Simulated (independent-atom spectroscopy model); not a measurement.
# X-ray reflectivity of GaP / SiC / SrTiO₃

Calculated: specular X-ray reflectivity by Parratt recursion with Névot-Croce roughness and Henke factors; no beam divergence or background; θ is the grazing angle of incidence, not 2θ. Photon energy 17479.3 eV; layers from the top.

```csv
layer,density (g/cm³),thickness (nm),roughness of its top (nm)
GaP,3.8,18.7,0.84
SiC,2.79,1.7,0.57
SrTiO₃,5.12,substrate,0.57
```

(θ (°), log₁₀ R): (0.070, -0.02), (0.090, -0.03), (0.110, -0.06), (0.130, -0.22), (0.150, -0.69), (0.170, -1.23), (0.190, -2.52), (0.210, -1.92), (0.230, -1.85), (0.250, -2.26), (0.270, -3.37), (0.290, -2.86), (0.310, -2.55), (0.330, -2.70), (0.350, -3.32), (0.370, -4.51), (0.390, -3.33), (0.410, -3.15), (0.430, -3.37), (0.450, -4.14), (0.470, -4.81), (0.490, -3.83), (0.510, -3.70), (0.530, -3.95), (0.550, -4.75), (0.570, -5.13), (0.590, -4.35), (0.610, -4.24), (0.630, -4.49), (0.650, -5.22), (0.670, -5.51), (0.690, -4.88), (0.710, -4.79), (0.730, -5.03), (0.750, -5.68), (0.770, -5.93), (0.790, -5.44), (0.810, -5.36), (0.830, -5.60), (0.850, -6.18), (0.870, -6.42), (0.890, -6.03), (0.910, -5.98), (0.930, -6.22), (0.950, -6.76), (0.970, -6.96), (0.990, -6.66), (1.010, -6.64), (1.030, -6.90), (1.050, -7.42), (1.070, -7.53), (1.090, -7.30), (1.110, -7.32), (1.130, -7.62), (1.150, -8.05), (1.170, -8.00), (1.190, -7.85), (1.210, -7.93), (1.230, -8.19), (1.250, -8.40)

The reflectivity stays below one half from 0.15° on. Away from its ends the grid shows 11 minima deeper than 0.02 in log₁₀ R, and log₁₀ R is -8.4 at 1.25°.
